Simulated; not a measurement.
A starting guess for SiRu₂:

```
CELL_PARAMETERS angstrom
      3.86867     0.00000     0.00000
      0.00000     3.86867     0.00000
      0.00000     0.00000     5.90300
ATOMIC_POSITIONS crystal
  Ru 0.00000 0.00000 0.00000
  Ru 0.50000 0.50000 0.00000
  Ru 0.50000 0.00000 0.27000
  Ru 0.00000 0.50000 0.73000
  Si 0.50000 0.00000 0.70000
  Si 0.00000 0.50000 0.30000
```

### Question
What pressure and largest force component does the unnamed program at the r²SCAN level (PAW) find here?

### Answer
-0.4 GPa and 4.66 eV/Å.

### Question
Cell and atoms are relaxed under the start's symmetry. What changes?

### Answer
The volume shrinks by 6.6 % and the energy changes by -344 meV/atom; space group P4/nmm. Structure at the end of this first relaxation, on a coarse k-mesh:
```
CELL_PARAMETERS angstrom
      3.73297     0.00000     0.00000
      0.00000     3.73297     0.00000
      0.00000     0.00000     5.92091
ATOMIC_POSITIONS crystal
  Ru 0.00000 0.00000 0.00000
  Ru 0.50000 0.50000 0.00000
  Ru 0.50000 0.00000 0.33645
  Ru 0.00000 0.50000 0.66355
  Si 0.50000 0.00000 0.72768
  Si 0.00000 0.50000 0.27232
```

The cell is a constructed one: a structure type filled with these elements; neither database checked (COD, Materials Project) lists it. Whether it is the stable phase at ambient conditions was not checked. The r²SCAN relaxation kept the symmetry of its start; whether a distortion lowers the energy is not shown. No spin polarisation was allowed.

Potentials: the earlier of the program's two PAW sets. The files were generated under PBE; for other functionals the program regenerates the frozen cores, and for LDA and PBEsol the local potential too.
